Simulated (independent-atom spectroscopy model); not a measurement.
## X-ray reflectivity of W / HfN / Cu / C / GaN

Calculated: specular X-ray reflectivity by Parratt recursion with Névot-Croce roughness and Henke factors; no beam divergence or background; θ is the grazing angle of incidence, not 2θ. Photon energy 10000 eV; layers from the top.

```
layer  density (g/cm³)  thickness (nm)  roughness of its top (nm)
    W            17.11            4.33                       0.61
  HfN            11.76              28                       0.25
   Cu             8.69              41                       0.41
    C             2.05            1.96                       0.65
  GaN             6.15       substrate                       0.22
```

(θ (°), log₁₀ R): (0.060, -0.01), (0.070, -0.01), (0.080, -0.01), (0.090, -0.01), (0.100, -0.02), (0.110, -0.02), (0.120, -0.02), (0.130, -0.02), (0.140, -0.02), (0.150, -0.03), (0.160, -0.03), (0.170, -0.03), (0.180, -0.03), (0.190, -0.03), (0.200, -0.04), (0.210, -0.04), (0.220, -0.04), (0.230, -0.05), (0.240, -0.05), (0.250, -0.06), (0.260, -0.06), (0.270, -0.07), (0.280, -0.07), (0.290, -0.08), (0.300, -0.09), (0.310, -0.11), (0.320, -0.13), (0.330, -0.15), (0.340, -0.19), (0.350, -0.24), (0.360, -0.30), (0.370, -0.36), (0.380, -0.41), (0.390, -0.47), (0.400, -0.53), (0.410, -0.60), (0.420, -0.64), (0.430, -0.67), (0.440, -0.73), (0.450, -0.78), (0.460, -0.82), (0.470, -0.90), (0.480, -0.97), (0.490, -0.98), (0.500, -1.01), (0.510, -1.09), (0.520, -1.13), (0.530, -1.13), (0.540, -1.20), (0.550, -1.33), (0.560, -1.37), (0.570, -1.35), (0.580, -1.43), (0.590, -1.54), (0.600, -1.54), (0.610, -1.50), (0.620, -1.58), (0.630, -1.75), (0.640, -1.80), (0.650, -1.76)

The reflectivity stays below one half from 0.36° on. Away from its ends the grid shows 2 minima deeper than 0.02 in log₁₀ R, and log₁₀ R is -1.8 at 0.65°.
